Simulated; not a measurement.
A starting guess for LaN:

```xyz
8
Lattice="10.3077 0.0000 0.0000 0.0000 3.5836 0.0000 0.0000 0.0000 4.2333" Properties=species:S:1:pos:R:3 pbc="T T T"
La     1.2586     0.8959     0.5406
La     3.8953     2.6877     2.6573
La     9.0491     2.6877     3.6928
La     6.4124     0.8959     1.5761
N      8.7564     0.8959     2.1264
N      6.7052     2.6877     0.0097
N      1.5513     2.6877     2.1069
N      3.6025     0.8959     4.2236
```

Question: What pressure and largest force component does the unnamed program at the r²SCAN level (PAW) find here?

Answer: -5.1 GPa and 1.81 eV/Å.

Question: Cell and atoms are relaxed under the start's symmetry. What changes?

Answer: The volume shrinks by 4.4 % and the energy changes by -460 meV/atom; space group Pnma. Structure at the end of this first relaxation, on a coarse k-mesh:
```xyz
8
Lattice="10.6033 0.0000 0.0000 0.0000 3.7559 0.0000 0.0000 0.0000 3.7548" Properties=species:S:1:pos:R:3 pbc="T T T"
La     1.3226     0.9390     0.9715
La     3.9790     2.8169     2.8489
La     9.2807     2.8169     2.7833
La     6.6243     0.9390     0.9059
N      9.2916     0.9390     1.0144
N      6.6133     2.8169    -0.8630
N      1.3117     2.8169     2.7404
N      3.9900     0.9390     4.6178
```

The start of the workflow was typed in or built on a structure type; neither database checked (COD, Materials Project) lists it. COD files the formula under space group No. 225. Its standing as an ambient phase is unchecked. Symmetry was held in the r²SCAN relaxation; its stability against distortions is not shown here. Spin–orbit coupling is left out wherever it is not named.

Potentials: the earlier of the program's two PAW sets. The files were generated under PBE; for other functionals the program regenerates the frozen cores, and for LDA and PBEsol the local potential too.
